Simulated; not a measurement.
Relaxed CrCuO$_{2}$ (delafossite type, space group R-3m):

```xyz
4
Lattice="1.4821 0.8557 5.6402 -1.4821 0.8557 5.6402 0.0000 -1.7114 5.6402" Properties=species:S:1:pos:R:3 pbc="T T T"
Cu     0.0000     0.0000     0.0000
Cr     0.0000     0.0000     8.4603
O      0.0000     0.0000     1.8295
O      0.0000     0.0000    15.0912
```

Two-dimensional scan of atom 3 (O, nearest neighbour Cu at 1.829 Å; its periodic images, 3.0 Å or more away, move with it): u runs along (0.707, 0.707, 0.000), v along (0.000, 0.000, 1.000) (Cartesian). Cell and other atoms are fixed.

The numbers are results of PBEsol (plane waves to 420 eV, PAW, scalar-relativistic), not measurements. k mesh 10×10×10 (Γ-centred), Fermi-Dirac smearing 0.05 eV. Energies are smeared free energies. Points where atoms come too close for the PAW data are left out (x in tables, blank in figures). The magnetisation changes by over a third across the map, so nothing is fitted. As the smearing reaches across the gap at some points, energies and forces of such displacements shift with the k mesh and the smearing. CrCuO2 is run spin-polarised and with no Hubbard U. CrCuO2 was relaxed with its symmetry unable to fall. Relaxed CrCuO2 ends ferromagnetic. The PAW data are the program's earlier set. Other magnetic orders were not checked, so this need not be the ground state. The zero of ΔE is the undisplaced structure. Axes are in Å.

Q: Estimate the ΔE (meV/cell) for all points of the grid u = -0.600, -0.300, 0.000, 0.300, 0.600 by v = -0.600, -0.300, 0.000, 0.300, 0.600.

A: ΔE (meV/cell), with u across and v down:

```
v \ u   -0.600  -0.300  0.000  0.300  0.600
------  ------  ------  -----  -----  -----
-0.600       x       x      x      x      x
-0.300    1769    1463   1472   1411   1345
0.000        x     584      0    427   1416
0.300        x    2108    871   1749      x
0.600        x       x   2735   3886      x
```

(A displaced cell: forces are minus the slopes of the energy, force constants its curvatures, and phonons follow from these.)
